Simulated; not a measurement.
# Stress against strain in Ag

```
CELL_PARAMETERS angstrom
0.00000 2.04310 2.04310
2.04310 0.00000 2.04310
2.04310 2.04310 0.00000
ATOMIC_POSITIONS crystal
Ag 0.00000 0.00000 0.00000
```

The cell comes from COD entry 9008459, which wasn't checked; take it as a given geometry.

The calculation used DFT, PBEsol, all-electron LAPW, scalar-relativistic.

Sampling and basis: a Γ-centred 15×15×15 k mesh, Fermi–Dirac smearing of 0.03 eV, basis error target 0.5 meV/atom, no spin polarisation.

The strain is applied along the Cartesian axes of the cell as listed (the other components stay zero). Fractional coordinates are held (clamped ions).

σ is the change of stress from the unstrained cell, whose pressure is -2.78 GPa (positive in compression); in σ tension is positive, so slopes are stress–strain coefficients at that pressure. In a metal the k mesh adds noise.

Only quantities that a quadratic follows smoothly over the whole series are listed; rougher ones are left out.

```csv
εxx = εyy,σzz (GPa),σxx (GPa)
-0.0200,-4.30,-4.96
0.0000,0.00,0.00
0.0100,2.01,1.87
0.0200,3.74,3.54
```

Fit the series and read off the stiffness at zero strain.

Least-squares fits y = p0 + p1 x + p2 x² to the rows give σzz (GPa): p1 = 202, p2 = -760; σxx (GPa): p1 = 212, p2 = -1700. So 2 C12 = 202 GPa and C11 + C12 = 212 GPa.

One run, at εxx = εyy = -0.0100, is withheld. Predict its row.

The fits give -2.06, -2.32; the run gave -2.11, -2.26.

Cost: 5 timed runs behind this took 12 to 26 s of wall time each (median 22 s), on one thread of Arm Neoverse V2. Launch command: `dft run input.yaml --threads 1 --pin off --max-ram 3072MiB --backend cpu --events-out ev --progress --plain --runs-dir out`. The hosts were shared, and the program was a development build.
